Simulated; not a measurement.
Si:
```
CELL_PARAMETERS angstrom
      0.00000     2.71994     2.71994
      2.71994     0.00000     2.71994
      2.71994     2.71994     0.00000
ATOMIC_POSITIONS crystal
  Si 0.50000 0.50000 0.50000
  Si 0.75000 0.75000 0.75000
```

Relaxed with HSE06. Special points in fractions of this cell's reciprocal vectors: Γ (0.000, 0.000, 0.000); X (0.500, 0.000, 0.500); U (0.625, 0.250, 0.625); K (0.375, 0.375, 0.750); L (0.500, 0.500, 0.500); W (0.500, 0.250, 0.750).

Question: List the band energies nearest the valence-band maximum at these points for plane-wave PAW HSE06.

Answer: In eV from the valence-band maximum; about four levels below and three above (degenerate sets whole), none deeper than 8.9 eV; points with the same levels are listed once.

```tsv
k	below	above
Γ	0.00 0.00 0.00	3.31 3.31 3.31
X	-8.65 -8.65 -3.12 -3.12	1.29 1.29 11.43 11.43
U	-7.99 -4.68 -2.65	1.82 4.92 8.59
L	-7.69 -1.31 -1.31	2.21 4.12 4.12
W	-8.47 -8.47 -4.18 -4.18	5.03 5.03 5.94 5.94
```

Space group Fd-3m (diamond). The HSE06 relaxation kept the symmetry of its start. The hybrid was solved on a coarse mesh, the path and, where they were found, the r²SCAN edge points; its band edges are the extreme levels among these.

Potentials: the later of the program's two PAW sets.
